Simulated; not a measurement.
A Si vacancy next to Sn started on a Si site in diamond Si, 63 atoms, charge 0

A calculation with the program (PAW, plane waves); the settings stand in the input.

The input as it was run:

```yaml
crystal:
  lattice:
    - [10.865579, 0.000000, 0.000000]
    - [0.000000, 10.865579, 0.000000]
    - [0.000000, 0.000000, 10.865579]
  atoms:
    - { symbol: Si, position: [0.000756, 0.001052, 0.001143] }
    - { symbol: Si, position: [0.999624, 0.000046, 0.502826] }
    - { symbol: Si, position: [0.999553, 0.503150, 0.999897] }
    - { symbol: Si, position: [0.001298, 0.500584, 0.500503] }
    - { symbol: Si, position: [0.502596, 0.999913, 0.999881] }
    - { symbol: Si, position: [0.500371, 0.001616, 0.500726] }
    - { symbol: Si, position: [0.500316, 0.500688, 0.001455] }
    - { symbol: Si, position: [0.125751, 0.126019, 0.126106] }
    - { symbol: Si, position: [0.126815, 0.127153, 0.624029] }
    - { symbol: Si, position: [0.126708, 0.624270, 0.127060] }
    - { symbol: Si, position: [0.125301, 0.626613, 0.626467] }
    - { symbol: Si, position: [0.623683, 0.127120, 0.126937] }
    - { symbol: Si, position: [0.626289, 0.125683, 0.626661] }
    - { symbol: Si, position: [0.626181, 0.626622, 0.125645] }
    - { symbol: Si, position: [0.251813, 0.252310, 0.002146] }
    - { symbol: Si, position: [0.253787, 0.254102, 0.502971] }
    - { symbol: Si, position: [0.250643, 0.751287, 0.000960] }
    - { symbol: Si, position: [0.252765, 0.749403, 0.501526] }
    - { symbol: Si, position: [0.750994, 0.251008, 0.000915] }
    - { symbol: Si, position: [0.749039, 0.252915, 0.501373] }
    - { symbol: Si, position: [0.750186, 0.750408, 0.998640] }
    - { symbol: Si, position: [0.745180, 0.745516, 0.504856] }
    - { symbol: Si, position: [0.376351, 0.376870, 0.128442] }
    - { symbol: Si, position: [0.381984, 0.382288, 0.621337] }
    - { symbol: Si, position: [0.375532, 0.875865, 0.126369] }
    - { symbol: Si, position: [0.377351, 0.874611, 0.625958] }
    - { symbol: Si, position: [0.875567, 0.375887, 0.126377] }
    - { symbol: Si, position: [0.874338, 0.377422, 0.625682] }
    - { symbol: Si, position: [0.874483, 0.874980, 0.125105] }
    - { symbol: Si, position: [0.872910, 0.873278, 0.624087] }
    - { symbol: Si, position: [0.251977, 0.001978, 0.252166] }
    - { symbol: Si, position: [0.250595, 0.000938, 0.751187] }
    - { symbol: Si, position: [0.253808, 0.503381, 0.254098] }
    - { symbol: Si, position: [0.252662, 0.501552, 0.749179] }
    - { symbol: Si, position: [0.750742, 0.000971, 0.250950] }
    - { symbol: Si, position: [0.750250, 0.998794, 0.750514] }
    - { symbol: Si, position: [0.748827, 0.501510, 0.252990] }
    - { symbol: Si, position: [0.745218, 0.504440, 0.745355] }
    - { symbol: Si, position: [0.376437, 0.128372, 0.376681] }
    - { symbol: Si, position: [0.375213, 0.126396, 0.876054] }
    - { symbol: Si, position: [0.382152, 0.621407, 0.382523] }
    - { symbol: Si, position: [0.377234, 0.625964, 0.874401] }
    - { symbol: Si, position: [0.875682, 0.126414, 0.375479] }
    - { symbol: Si, position: [0.874709, 0.125106, 0.875017] }
    - { symbol: Si, position: [0.874116, 0.625810, 0.377549] }
    - { symbol: Si, position: [0.872741, 0.624155, 0.872901] }
    - { symbol: Si, position: [0.001796, 0.252329, 0.252071] }
    - { symbol: Si, position: [0.000679, 0.250983, 0.751313] }
    - { symbol: Si, position: [0.000563, 0.751316, 0.250990] }
    - { symbol: Si, position: [0.998461, 0.750519, 0.750456] }
    - { symbol: Si, position: [0.502670, 0.254017, 0.253910] }
    - { symbol: Si, position: [0.501085, 0.252971, 0.749409] }
    - { symbol: Si, position: [0.501261, 0.749332, 0.253148] }
    - { symbol: Si, position: [0.504666, 0.745461, 0.745330] }
    - { symbol: Si, position: [0.128224, 0.376746, 0.376560] }
    - { symbol: Si, position: [0.126124, 0.375888, 0.875958] }
    - { symbol: Si, position: [0.126079, 0.875975, 0.375765] }
    - { symbol: Si, position: [0.124764, 0.874987, 0.874974] }
    - { symbol: Si, position: [0.620904, 0.382125, 0.382168] }
    - { symbol: Si, position: [0.625469, 0.377516, 0.874551] }
    - { symbol: Si, position: [0.625557, 0.874583, 0.377720] }
    - { symbol: Si, position: [0.623791, 0.873225, 0.873114] }
    - { symbol: Sn, position: [0.565572, 0.565479, 0.565861] }
  symmetry: { detect: false }
kpoints:
  mp_grid: { grid: [1, 1, 1], shift: [0.25, 0.25, 0.25] }
hamiltonian:
  xc: pbesol
scf:
  occupations: { method: fermi_dirac, width: 0.01 }
neb:
  images: 5
  f_tol: 0.06
  max_iterations: 90
  relax_end_points: true
  final_atoms:
    - { symbol: Si, position: [0.000756, 0.001052, 0.001143] }
    - { symbol: Si, position: [0.999624, 0.000046, 0.502826] }
    - { symbol: Si, position: [0.999553, 0.503150, 0.999897] }
    - { symbol: Si, position: [0.001298, 0.500584, 0.500503] }
    - { symbol: Si, position: [0.502596, 0.999913, 0.999881] }
    - { symbol: Si, position: [0.500371, 0.001616, 0.500726] }
    - { symbol: Si, position: [0.500316, 0.500688, 0.001455] }
    - { symbol: Si, position: [0.125751, 0.126019, 0.126106] }
    - { symbol: Si, position: [0.126815, 0.127153, 0.624029] }
    - { symbol: Si, position: [0.126708, 0.624270, 0.127060] }
    - { symbol: Si, position: [0.125301, 0.626613, 0.626467] }
    - { symbol: Si, position: [0.623683, 0.127120, 0.126937] }
    - { symbol: Si, position: [0.626289, 0.125683, 0.626661] }
    - { symbol: Si, position: [0.626181, 0.626622, 0.125645] }
    - { symbol: Si, position: [0.251813, 0.252310, 0.002146] }
    - { symbol: Si, position: [0.253787, 0.254102, 0.502971] }
    - { symbol: Si, position: [0.250643, 0.751287, 0.000960] }
    - { symbol: Si, position: [0.252765, 0.749403, 0.501526] }
    - { symbol: Si, position: [0.750994, 0.251008, 0.000915] }
    - { symbol: Si, position: [0.749039, 0.252915, 0.501373] }
    - { symbol: Si, position: [0.750186, 0.750408, 0.998640] }
    - { symbol: Si, position: [0.745180, 0.745516, 0.504856] }
    - { symbol: Si, position: [0.376351, 0.376870, 0.128442] }
    - { symbol: Si, position: [0.381984, 0.382288, 0.621337] }
    - { symbol: Si, position: [0.375532, 0.875865, 0.126369] }
    - { symbol: Si, position: [0.377351, 0.874611, 0.625958] }
    - { symbol: Si, position: [0.875567, 0.375887, 0.126377] }
    - { symbol: Si, position: [0.874338, 0.377422, 0.625682] }
    - { symbol: Si, position: [0.874483, 0.874980, 0.125105] }
    - { symbol: Si, position: [0.872910, 0.873278, 0.624087] }
    - { symbol: Si, position: [0.251977, 0.001978, 0.252166] }
    - { symbol: Si, position: [0.250595, 0.000938, 0.751187] }
    - { symbol: Si, position: [0.253808, 0.503381, 0.254098] }
    - { symbol: Si, position: [0.252662, 0.501552, 0.749179] }
    - { symbol: Si, position: [0.750742, 0.000971, 0.250950] }
    - { symbol: Si, position: [0.750250, 0.998794, 0.750514] }
    - { symbol: Si, position: [0.748827, 0.501510, 0.252990] }
    - { symbol: Si, position: [0.745218, 0.504440, 0.745355] }
    - { symbol: Si, position: [0.376437, 0.128372, 0.376681] }
    - { symbol: Si, position: [0.375213, 0.126396, 0.876054] }
    - { symbol: Si, position: [0.382152, 0.621407, 0.382523] }
    - { symbol: Si, position: [0.377234, 0.625964, 0.874401] }
    - { symbol: Si, position: [0.875682, 0.126414, 0.375479] }
    - { symbol: Si, position: [0.874709, 0.125106, 0.875017] }
    - { symbol: Si, position: [0.874116, 0.625810, 0.377549] }
    - { symbol: Si, position: [0.872741, 0.624155, 0.872901] }
    - { symbol: Si, position: [0.001796, 0.252329, 0.252071] }
    - { symbol: Si, position: [0.000679, 0.250983, 0.751313] }
    - { symbol: Si, position: [0.000563, 0.751316, 0.250990] }
    - { symbol: Si, position: [0.998461, 0.750519, 0.750456] }
    - { symbol: Si, position: [0.502670, 0.254017, 0.253910] }
    - { symbol: Si, position: [0.501085, 0.252971, 0.749409] }
    - { symbol: Si, position: [0.501261, 0.749332, 0.253148] }
    - { symbol: Si, position: [0.504666, 0.745461, 0.745330] }
    - { symbol: Si, position: [0.128224, 0.376746, 0.376560] }
    - { symbol: Si, position: [0.126124, 0.375888, 0.875958] }
    - { symbol: Si, position: [0.126079, 0.875975, 0.375765] }
    - { symbol: Si, position: [0.124764, 0.874987, 0.874974] }
    - { symbol: Si, position: [0.620904, 0.382125, 0.382168] }
    - { symbol: Si, position: [0.625469, 0.377516, 0.874551] }
    - { symbol: Si, position: [0.625557, 0.874583, 0.377720] }
    - { symbol: Si, position: [0.623791, 0.873225, 0.873114] }
    - { symbol: Sn, position: [0.500000, 0.500000, 0.500000] }
```

Command:

```sh
dft run in.yaml --threads 4 --pin off --max-ram 61750MiB --runs-dir r --events-out ev --progress --plain --backend cuda --devices 0, --max-vram 37GiB
```

The end of the output:

```
  atom  34  Si    -0.00000775     0.00012456     0.00055109
  atom  35  Si     0.00056150    -0.00032206     0.00148627
  atom  36  Si     0.00052872    -0.00054630     0.00002900
  atom  37  Si     0.00295953     0.00056892    -0.00238393
  atom  38  Si    -0.00420848    -0.00083514    -0.00393657
  atom  39  Si    -0.00015821     0.00027774    -0.00004463
  atom  40  Si    -0.00149247     0.00081879    -0.00048897
  atom  41  Si     0.00399454    -0.00013135     0.00414544
  atom  42  Si    -0.00109560    -0.00126324     0.00065359
  atom  43  Si    -0.00085216     0.00079750     0.00002445
  atom  44  Si     0.00016845    -0.00090994    -0.00017507
  atom  45  Si    -0.00120208    -0.00070258     0.00052468
  atom  46  Si     0.00033895     0.00027437     0.00067480
  atom  47  Si     0.00030555    -0.00035653    -0.00070623
  atom  48  Si    -0.00069315     0.00061317     0.00103271
  atom  49  Si     0.00064075     0.00064713    -0.00107762
  atom  50  Si     0.00015706    -0.00046441    -0.00029857
  atom  51  Si    -0.00182061    -0.00151374    -0.00166306
  atom  52  Si    -0.00035631     0.00076604     0.00036882
  atom  53  Si     0.00019071    -0.00260212     0.00281006
  atom  54  Si    -0.00337188    -0.00018780     0.00009891
  atom  55  Si     0.00061551     0.00026947    -0.00057068
  atom  56  Si     0.00068553    -0.00034702    -0.00004445
  atom  57  Si    -0.00044394     0.00088581    -0.00131595
  atom  58  Si     0.00025884    -0.00076132    -0.00050793
  atom  59  Si     0.00296001    -0.00031525    -0.00006790
  atom  60  Si     0.00121848     0.00207989    -0.00197079
  atom  61  Si     0.00001550    -0.00049549     0.00129103
  atom  62  Si     0.00170836     0.00262827     0.00211627
  atom  63  Sn    -0.00107115     0.00001754    -0.00028357
  max |Σ_I F_I| component: 1.73e-5 eV/Å
End of that report.
Error: Image 6 of the NEB, an end point, was to be relaxed (`neb.relax_end_points`), and it is not shown to lie in another minimum than the other end point. Relax both end points, each by itself: where they come to one geometry there is no path between them; else run the band between what they come to
```

Run time: the PBEsol path search behind this (63 atoms in its input) lasted 27 s of wall time on one NVIDIA H100 GPU, with 4 threads of AMD EPYC 7R13. The host was shared, so the time is rough. The program was a development build.
